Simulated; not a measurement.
Ag:
```
CELL_PARAMETERS angstrom
      2.74680     0.00000     0.00000
     -1.37340     2.37880     0.00000
      0.00000     0.00000    26.00000
ATOMIC_POSITIONS crystal
  Ag 0.00000 0.00000 0.50000
```
Free-standing layer in the xy plane with vacuum along z and no interaction between images.

Relaxed with r²SCAN+D4.

**Question.** Tabulate the total density of states from the unnamed program at the r²SCAN+D4 level (PAW).

**Answer.** States/eV per cell of 1 atom, means over 0.25 eV bins, energy of the bin centre from the Fermi level.

```
E (eV)  total
------  -----
-6.60    0.00
-6.35    0.15
-6.10    1.31
-5.85    1.69
-5.60    2.10
-5.35    1.46
-5.10    1.51
-4.85    3.70
-4.60    3.94
-4.35    2.21
-4.10    2.94
-3.85    3.05
-3.60    4.61
-3.35    7.08
-3.10    3.52
-2.85    1.16
-2.60    0.93
-2.35    0.58
-2.10    0.25
-1.85    0.24
-1.60    0.23
-1.35    0.23
-1.10    0.22
-0.85    0.22
-0.60    0.22
-0.35    0.22
-0.10    0.22
0.15     0.22
0.40     0.22
0.65     0.22
0.90     0.29
1.15     0.39
1.40     0.41
1.65     0.43
1.90     0.46
2.15     0.53
2.40     0.46
2.65     0.43
2.90     0.40
3.15     0.39
3.40     0.38
3.65     0.37
3.90     0.36
4.15     0.35
4.40     0.41
```

Space group P6/mmm (flat triangular-type). The layer was typed in or built on a layer type; whether it exists free-standing was not checked. It is flat by the symmetry kept. Symmetry was held in the r²SCAN+D4 relaxation; its stability against distortions is not shown here. No spin polarisation was allowed. The pairwise dispersion correction was not fitted to metals. Spin–orbit coupling is left out wherever it is not named.

Potentials: the later of the program's two PAW sets.
